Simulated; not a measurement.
Data:

SiO$_{2}$:
Space group C222₁ (No. 20); a = 7.9822 Å, b = 8.6445 Å, c = 4.7018 Å, α = β = γ = 90.00°

```tsv
atom	site	symmetry	x	y	z
Si	8c	1	0.3124	0.3398	0.3659
O	8c	1	0.1904	0.2927	0.1073
O	4a	2..	0.2525	0.0000	0.0000
O	4b	.2.	0.0000	0.1397	0.7500
```
(The calculation used a cell of 12 atoms; values per cell refer to that cell.)

This is the LDA-relaxed structure.

Question: All from the unnamed program at the LDA level (PAW), unless another level is named. Estimate the formation energy from the elements (no fitted shifts).

Answer: -2.91 eV/atom.

Question: And the band gap?

Answer: 5.53 eV (direct).

Question: Give the electron effective mass.

Answer: 0.52 mₑ (isotropic).

Question: Predict the valence-band maximum.

Answer: at Γ.

Space group C222_1. The first step of the workflow began from a Materials Project structure, measured or hypothetical; the Crystallography Open Database files this formula in space group No. 20, but the cells were not matched. It is not the phase usual at ambient conditions (space group No. 92, 152, 154). The cell was relaxed with LDA under the symmetry of its start; whether a distortion lowers the energy is not shown. The references are the lowest solids computed at this level, not always the standard phases (solids in place of the gases).

Potentials: the later of the program's two PAW sets.
